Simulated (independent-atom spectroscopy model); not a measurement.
X-ray reflectivity of Pt / AlN / Si

Simulated: specular X-ray reflectivity by Parratt recursion with Névot-Croce roughness and Henke factors; no beam divergence or background; θ is the grazing angle of incidence, not 2θ. Photon energy 8047.8 eV; layers from the top.

| layer | density (g/cm³) | thickness (nm) | roughness of its top (nm) |
| --- | --- | --- | --- |
| Pt | 19.58 | 1.77 | 0.51 |
| AlN | 3.13 | 1.93 | 0.32 |
| Si | 2.33 | substrate | 0.6 |

```
θ (°)  log₁₀ R
  0.1    -0.02
 0.15    -0.04
  0.2    -0.06
 0.25    -0.27
  0.3    -0.43
 0.35    -0.56
  0.4    -0.68
 0.45    -0.80
  0.5    -0.91
 0.55    -1.01
  0.6    -1.11
 0.65    -1.21
  0.7    -1.30
 0.75    -1.39
  0.8    -1.48
 0.85    -1.57
  0.9    -1.66
 0.95    -1.75
    1    -1.83
 1.05    -1.92
  1.1    -2.01
 1.15    -2.09
  1.2    -2.18
 1.25    -2.26
  1.3    -2.35
 1.35    -2.44
  1.4    -2.52
 1.45    -2.61
  1.5    -2.71
 1.55    -2.80
  1.6    -2.90
 1.65    -3.00
  1.7    -3.10
 1.75    -3.21
  1.8    -3.32
 1.85    -3.43
  1.9    -3.55
 1.95    -3.67
    2    -3.80
 2.05    -3.93
```

The reflectivity stays below one half from 0.3° on. Away from its ends the grid shows no minima deeper than 0.02 in log₁₀ R, and log₁₀ R is -3.9 at 2.05°.
